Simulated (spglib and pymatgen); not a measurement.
A powder of Al$_{2}$Pt is cubic.

Simulated powder pattern, Cu Kα, λ = 1.54184 Å (kinematic, ideal powder, no thermal factors, no anomalous dispersion; the 18 strongest lines at most, above 1 %, up to 2θ = 90°):

```
2θ (°)  I/Imax (%)
------  ----------
26.17          100
30.31           27
43.39           65
51.38           49
53.84          7.6
63.04           11
69.46           20
71.54           10
79.63           22
85.55           16
```

**Question.** Index the lines and give the lattice centring and cell parameters.

**Answer.** With 1/d² = (h² + k² + l²)/a², the values of sin²θ stand in the ratios 3 : 4 : 8 : 11 : 12 : 16 : 19 : 20 : 24 : 27. Centring F, a = b = c = 5.898 Å, α = β = γ = 90.00°. Lines: 26.17° (111), 30.31° (200), 43.39° (220), 51.38° (311), 53.84° (222), 63.04° (400), 69.46° (331), 71.54° (420), 79.63° (422), 85.55° (511)+(333). The structure behind the pattern has space group Fm-3m (No. 225); the lines alone need not fix it.

The structure is the DFT-relaxed one (GGA, GGA+U or r2SCAN) of Materials Project entry mp-1502. Worked out with spglib and pymatgen to 0.01 Å.
